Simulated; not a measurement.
Given:

AlRu$_{2}$C:
```cif
data_C2Al2Ru4
_chemical_formula_sum 'Al2 Ru4 C2'
_space_group_name_H-M_alt 'P63/mmc'
_space_group_IT_number 194
_space_group_name_Hall '-P 6c 2c'
_cell_length_a 2.86306
_cell_length_b 2.86306
_cell_length_c 13.33089
_cell_angle_alpha 90.000
_cell_angle_beta 90.000
_cell_angle_gamma 120.000
loop_
_atom_site_label
_atom_site_type_symbol
_atom_site_symmetry_multiplicity
_atom_site_Wyckoff_symbol
_atom_site_fract_x
_atom_site_fract_y
_atom_site_fract_z
_atom_site_occupancy
Al1 Al 2 d 0.66667 0.33333 0.25000 1
Ru1 Ru 4 f 0.33333 0.66667 0.09563 1
C1 C 2 a 0.00000 0.00000 0.00000 1
```

This is the PBEsol-relaxed structure.

Question: All from DFT-PBEsol with PAW potentials, unless another level is named. Predict the electronic character.

Answer: metallic (no gap).

Question: Next, the formation energy from the elements (no fitted shifts)?

Answer: 0.037 eV/atom.

Question: And the density of states at the Fermi level?

Answer: 0.69 states/eV per atom (mean over ±0.08 eV).

Space group P6_3/mmc. The start of the workflow was typed in or built on a structure type; neither database checked (COD, Materials Project) lists it. Whether it is the stable phase at ambient conditions was not checked. The cell was relaxed with PBEsol under the symmetry of its start; of distortions, only those at the zone centre were tested. No spin polarisation was allowed. The references are the lowest solids computed at this level, not always the standard phases. Spin–orbit coupling is left out wherever it is not named.

Potentials: the earlier of the program's two PAW sets. The files were generated under PBE; for other functionals the program regenerates the frozen cores, and for LDA and PBEsol the local potential too.
